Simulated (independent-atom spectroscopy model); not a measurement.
Photoelectron survey of NdMnFeBiO₆

Material: NdMnFeBiO₆, density 7.604 g/cm³ (from a DFT-relaxed cell). Peak areas are calculated for a homogeneous solid (computed cross sections, dipole angular factors, TPP-2M paths, tabulated binding energies of the elements, no chemical shifts). The TPP-2M gap parameter is set to 0, which shortens the paths if the solid is an insulator. At this photon energy non-dipole terms are ignored and TPP-2M is extrapolated. Listed are full shells bound by more than 14 eV, with kinetic energy above 150 eV and area above 1 % of the strongest (a doublet is listed only if both partners pass the cuts on binding and kinetic energy, and then whole if its stronger partner passes 1 %); Auger lines and the 2s levels of N, O and F are left out, and shallow levels are bands in real solids.

Conditions: photon energy 2984.3 eV, 45° between source and analyser.

| binding energy (eV) | assignment | relative intensity |
| --- | --- | --- |
| 21.1 | Nd 5p | 3.2 |
| 23.8 | Bi 5d5/2 | 7.6 |
| 26.9 | Bi 5d3/2 | 5.6 |
| 37.5 | Nd 5s | 1.2 |
| 47.2 | Mn 3p | 3.7 |
| 52.7 | Fe 3p | 4.5 |
| 82.3 | Mn 3s | 2.6 |
| 91.3 | Fe 3s | 2.9 |
| 92.6 | Bi 5p3/2 | 7.3 |
| 119.0 | Bi 5p1/2 | 3.4 |
| 120.5 | Nd 4d | 23.4 |
| 157.0 | Bi 4f7/2 | 26.1 |
| 159.3 | Bi 5s | 3.0 |
| 162.3 | Bi 4f5/2 | 20.8 |
| 224.6 | Nd 4p3/2 | 14.1 |
| 243.3 | Nd 4p1/2 | 7.4 |
| 319.2 | Nd 4s | 6.0 |
| 440.1 | Bi 4d5/2 | 53.9 |
| 464.0 | Bi 4d3/2 | 38.4 |
| 532.0 | O 1s | 33.8 |
| 638.7 | Mn 2p3/2 | 17.5 |
| 649.9 | Mn 2p1/2 | 9.1 |
| 678.8 | Bi 4p3/2 | 31.1 |
| 706.8 | Fe 2p3/2 | 20.4 |
| 719.9 | Fe 2p1/2 | 10.7 |
| 769.1 | Mn 2s | 14.2 |
| 805.2 | Bi 4p1/2 | 12.8 |
| 844.6 | Fe 2s | 15.2 |
| 939.0 | Bi 4s | 9.5 |
| 980.4 | Nd 3d5/2 | 65.4 |
| 1003.3 | Nd 3d3/2 | 45.8 |
| 1297.0 | Nd 3p3/2 | 45.3 |
| 1403.0 | Nd 3p1/2 | 22.0 |
| 1575.0 | Nd 3s | 13.9 |
| 2580.0 | Bi 3d5/2 | 100.0 |
| 2688.0 | Bi 3d3/2 | 60.3 |

Task: How do the shares of the listed intensity compare with the atomic fractions?

Result: Bi: 49.8 % of the intensity, 10.0 % of the atoms; Nd: 32.5 % of the intensity, 10.0 % of the atoms; Fe: 7.1 % of the intensity, 10.0 % of the atoms; Mn: 6.2 % of the intensity, 10.0 % of the atoms; O: 4.4 % of the intensity, 60.0 % of the atoms. Subshell cross sections and mean free paths differ from peak to peak.
